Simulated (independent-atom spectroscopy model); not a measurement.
## Ion backscattering of Na₅CoSO₂

Material: Na₅CoSO₂, density 2.321 g/cm³ (from a cell in the Crystallography Open Database). Calculated for a thin film: kinematic factor at the mean atomic weight, Rutherford cross section in the laboratory frame with L'Ecuyer screening, area = atoms × cross section. Energy loss, isotope splitting and nuclear resonances are left out, resolution is ideal, and atoms about as light as the ion give no peak.

Conditions: 2.3 MeV ⁴He ions, scattering angle 120°.

| energy (keV) | assignment | relative intensity | kinematic factor | cross section (b/sr) |
| --- | --- | --- | --- | --- |
| 1066 | O | 16.4 | 0.4635 | 0.104 |
| 1356 | Na | 80.8 | 0.5896 | 0.203 |
| 1578 | S | 34.7 | 0.6861 | 0.437 |
| 1875 | Co | 100.0 | 0.8154 | 1.26 |
